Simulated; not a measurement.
An input:

Input:
```yaml
crystal:
  lattice:
    - [0.0, 1.9696300434, 1.9696300434]
    - [1.9696300434, 0.0, 1.9696300434]
    - [1.9696300434, 1.9696300434, 0.0]
  atoms:
    - { symbol: Pt, position: [0.0, 0.0, 0.0] }
kpoints:
  mp_grid: { grid: [18, 18, 18] }
hamiltonian:
  xc: r2scan
  pseudopotentials: { kind: paw }
scf:
  occupations: { method: gaussian, width: 0.1 }
relax:
  f_tol: 0.01
  max_steps: 60
  cell: { stress_tol: 0.015 }
output: { eigenvalues: true }
```

How many symmetry operations and irreducible k-points will the run report?

48 operations, 195 of 5832 k-points.

With a cutoff of 500 eV, how many plane waves at Γ?

387.

It took around 19 core-seconds (rough) on shared server cores.

Space group Fm-3m (fcc (Cu type)). Symmetry was held in the r²SCAN relaxation. No spin polarisation was allowed. Scalar-relativistic: spin–orbit coupling is off unless named, which matters more the heavier the elements.

Potentials: the later of the program's two PAW sets.

The program is a plane-wave DFT code.
